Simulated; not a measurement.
Data:

NiPt:
```cif
data_NiPt
_chemical_formula_sum 'Ni1 Pt1'
_space_group_name_H-M_alt 'P 1'
_space_group_IT_number 1
_cell_length_a 4.46169
_cell_length_b 4.46169
_cell_length_c 4.46169
_cell_angle_alpha 34.957
_cell_angle_beta 34.957
_cell_angle_gamma 34.957
loop_
_space_group_symop_operation_xyz
  'x, y, z'
loop_
_atom_site_label
_atom_site_type_symbol
_atom_site_fract_x
_atom_site_fract_y
_atom_site_fract_z
_atom_site_occupancy
Ni1 Ni 0.00000 0.00000 0.00000 1
Pt1 Pt 0.50000 0.50000 0.50000 1
```
The run is spin-polarised; directions of the spins, atom by atom: ↓ ↓ (the moment on Pt is the smaller, about 0.3 μB against 0.8 μB on Ni).

This is the PBEsol-relaxed structure.

### Question
All from plane-wave PAW PBEsol, unless another level is named. Predict the formation energy from the elements (no fitted shifts).

### Answer
-0.044 eV/atom.

### Question
Next, the density of states at the Fermi level?

### Answer
1.6 states/eV per atom (mean over ±0.08 eV).

Space group R-3m. The workflow started from a Materials Project entry (that database holds measured and hypothetical structures alike); the Crystallography Open Database copy checked does not list it. With Ni and Pt taken as one species the cell has the higher symmetry Fm-3m, so it may be an ordered model of a mixed-site phase. Its standing as an ambient phase is unchecked. Symmetry was held in the PBEsol relaxation; its stability against distortions is not shown here. Spin order of the final state: ferromagnetic, chosen from 5 collinear starts compared on coarse meshes (ties went to the first, and starts can fall back to one state), not a proven ground state. The references are the lowest solids computed at this level, not always the standard phases. Spin–orbit coupling is left out wherever it is not named.

Potentials: the later of the program's two PAW sets.
